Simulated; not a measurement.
CaGaSi:
```
CELL_PARAMETERS angstrom
      4.10935     0.00000     0.00000
     -2.05468     3.55880     0.00000
      0.00000     0.00000     4.39138
ATOMIC_POSITIONS crystal
  Ca 0.66667 0.33333 0.00000
  Ga 0.00000 0.00000 0.50000
  Si 0.33333 0.66667 0.50000
```

Relaxed with r²SCAN. Special points in fractions of this cell's reciprocal vectors: Γ (0.000, 0.000, 0.000); M (0.500, 0.000, 0.000); K (0.333, 0.333, 0.000); A (0.000, 0.000, 0.500); L (0.500, 0.000, 0.500); H (0.333, 0.333, 0.500).

Task: List the band energies nearest the Fermi level at these points for plane-wave PAW r²SCAN.

Result: In eV from the Fermi level; about four levels below and three above (degenerate sets whole), none deeper than 8.9 eV; points with the same levels are listed once.

| k | below | above |
|---|---|---|
| Γ | -2.32 -1.61 -1.61 | 0.15 0.52 2.57 2.57 |
| M | -7.73 -2.92 -1.50 -0.68 | 1.57 3.13 3.27 |
| K | -7.83 -5.20 -0.83 -0.06 | 2.51 2.60 3.45 |
| A | -5.16 -1.08 -1.08 | 1.15 1.15 1.24 |
| L | -7.16 -3.14 -2.71 -1.69 | 0.78 3.85 4.74 |
| H | -7.67 -4.55 -2.29 -1.64 | 2.56 4.08 4.22 |

Space group P-6m2. The workflow started from a Materials Project entry (that database holds measured and hypothetical structures alike); the Crystallography Open Database copy checked does not list it. With Ga and Si taken as one species the cell has the higher symmetry P6/mmm, so it may be an ordered model of a mixed-site phase. Whether it is the stable phase at ambient conditions was not checked. The r²SCAN relaxation kept the symmetry of its start; its stability against distortions is not shown here. Spin–orbit coupling is left out wherever it is not named.

Potentials: the later of the program's two PAW sets.
